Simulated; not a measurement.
Level of theory: DFT PBE, scalar-relativistic, plane waves, PAW. Settings: cutoff 420 eV, Γ-centred meshes spaced at most about 0.3 Å⁻¹, and about 0.25 Å⁻¹ or finer for metals (2π included), Gaussian smearing. No spin polarisation.

These are static total energies at zero pressure.

Two forms of CsInH4 were relaxed alike.

1.

```xyz
6
Lattice="3.4078 1.9675 3.5750 -3.4078 1.9675 3.5750 0.0000 -3.9350 3.5750" Properties=species:S:1:pos:R:3 pbc="T T T"
Cs    0.0000    0.0000    4.3551
In    0.0000    0.0000    0.1987
H     2.3144   -1.3362    5.8099
H     0.0000    2.6725    5.8099
H    -2.3144   -1.3362    5.8099
H     0.0000    0.0000    8.9745
```

2.

```xyz
6
Lattice="4.2366 0.0000 0.0000 0.0000 4.2366 0.0000 0.0000 0.0000 6.8871" Properties=species:S:1:pos:R:3 pbc="T T T"
Cs    2.1183    2.1183    3.4436
In    0.0000    0.0000    0.0000
H     0.0000    0.0000    3.8469
H     2.1183    2.1183    0.3859
H     2.1183    2.1183    6.5012
H     0.0000    0.0000    3.0402
```

Problem. Which form is favoured at zero pressure, and by what margin per atom?

Solution. Cell 2 is lower, by 154 meV/atom. Cell 1 has space group R3m (No. 160), 24.0 Å³/atom and a gap of 3.22 eV on its mesh; cell 2 has space group P4/mmm (No. 123), 20.6 Å³/atom and no gap. Counting H atoms around Cs and In (those within 1.25 times the shortest such distance or 1.15 times the sum of covalent radii; the shortest distance is added where it is long for a bond), cell 1 has Cs 3, In 4 and cell 2 has Cs 10, In 10 from 3.0 Å. Cell 2 holds H–H pairs as short as in free H₂ molecules (shortest 0.77 Å); in cell 1 the shortest H–H distance is 1.33 Å. The denser one is the lower, and pressure would at first widen the difference. Even the lower one lies +0.16 eV/atom against the reference forms of the elements (uncorrected), so neither is stable at this level. In cell 1, Cs has 3 H at 3.04 Å, 4 In at 3.98–4.16 Å and 9 H at 4.07 Å; In is surrounded by 4 H at 1.95–1.99 Å, 4 Cs at 3.98–4.16 Å, 6 H at 4.03 Å and 3 H at 4.26 Å; H on a site of symmetry m is surrounded by 1 H at 1.33 Å, 1 In at 1.99 Å, 2 H at 2.19 Å and 1 Cs at 3.04 Å; 1 more site not described. In cell 2, Cs is surrounded by 10 H at 3.02–3.06 Å; around In lie 10 H at 3.02–3.04 Å (long contacts); around H on its first site lie 1 H at 0.81 Å, 4 Cs at 3.02 Å and 1 In at 3.04 Å; 1 more site not described. Both come from invented guesses.

Kohn–Sham gaps at this level usually fall short of measured ones. With hydrogen, zero-point motion can shift such differences by 10 meV/atom or more. Cells relaxed within their symmetry can be saddle points.
